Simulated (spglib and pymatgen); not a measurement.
Space group P-3m1 (No. 164); a = b = 4.289 Å, c = 42.904 Å, α = β = 90.00°, γ = 120.00°

| atom | site | symmetry | x | y | z |
|---|---|---|---|---|---|
| Cd | 2d | 3m. | 0.6667 | 0.3333 | 0.1658 |
| Cd | 1a | -3m. | 0.0000 | 0.0000 | 0.0000 |
| Cd | 2c | 3m. | 0.0000 | 0.0000 | 0.3344 |
| Cd | 1b | -3m. | 0.0000 | 0.0000 | 0.5000 |
| I | 2d | 3m. | 0.3333 | 0.6667 | 0.0400 |
| I | 2c | 3m. | 0.0000 | 0.0000 | 0.1256 |
| I | 2d | 3m. | 0.3333 | 0.6667 | 0.3746 |
| I | 2d | 3m. | 0.3333 | 0.6667 | 0.2059 |
| I | 2d | 3m. | 0.6667 | 0.3333 | 0.2943 |
| I | 2d | 3m. | 0.6667 | 0.3333 | 0.4601 |

Q: List the strongest reflections for Cu Kα radiation (λ = 1.54184 Å).

A: Simulated powder pattern, Cu Kα, λ = 1.54184 Å (kinematic, ideal powder, no thermal factors, no anomalous dispersion; the 30 strongest lines at most, above 1 %, up to 2θ = 90°):

| 2θ (°) | I/Imax (%) | hkl |
|---|---|---|
| 12.38 | 49 | (0006) |
| 24.90 | 10 | (0 0 0 12) |
| 25.37 | 5.8 | (1 0 -1 4)+(0 1 -1 4) |
| 26.14 | 15 | (1 0 -1 5)+(0 1 -1 5) |
| 27.05 | 100 | (0 1 -1 6)+(1 0 -1 6) |
| 28.09 | 7.9 | (1 0 -1 7)+(0 1 -1 7) |
| 29.25 | 21 | (1 0 -1 8)+(0 1 -1 8) |
| 30.51 | 22 | (0 1 -1 9)+(1 0 -1 9) |
| 31.87 | 7.4 | (0 1 -1 10)+(1 0 -1 10) |
| 33.31 | 13 | (1 0 -1 11)+(0 1 -1 11) |
| 34.83 | 21 | (0 1 -1 12)+(1 0 -1 12) |
| 36.42 | 11 | (0 1 -1 13)+(1 0 -1 13) |
| 38.07 | 7.2 | (1 0 -1 14)+(0 1 -1 14) |
| 39.77 | 11 | (1 0 -1 15)+(0 1 -1 15) |
| 41.53 | 7.8 | (0 1 -1 16)+(1 0 -1 16) |
| 42.13 | 56 | (1 1 -2 0) |
| 44.08 | 12 | (1 1 -2 6) |
| 45.20 | 24 | (1 0 -1 18)+(0 1 -1 18) |
| 49.56 | 9.4 | (1 1 -2 12) |
| 50.79 | 17 | (2 0 -2 6)+(0 2 -2 6) |
| 51.09 | 10.0 | (0 0 0 24) |
| 52.91 | 4.5 | (2 0 -2 9)+(0 2 -2 9) |
| 55.77 | 5.3 | (2 0 -2 12)+(0 2 -2 12) |
| 63.50 | 8.7 | (0 2 -2 18)+(2 0 -2 18) |
| 68.05 | 14 | (1 2 -3 6)+(2 1 -3 6) |
| 68.31 | 25 | (1 1 -2 24) |
| 70.57 | 5.6 | (0 1 -1 30)+(1 0 -1 30) |
| 72.30 | 4.9 | (1 2 -3 12)+(2 1 -3 12) |
| 77.01 | 9.3 | (3 0 -3 0) |
| 79.18 | 9.3 | (2 1 -3 18)+(1 2 -3 18) |

The structure is the DFT-relaxed one (GGA, GGA+U or r2SCAN) of Materials Project entry mp-567442. (spglib and pymatgen; tolerance 0.01 Å.)
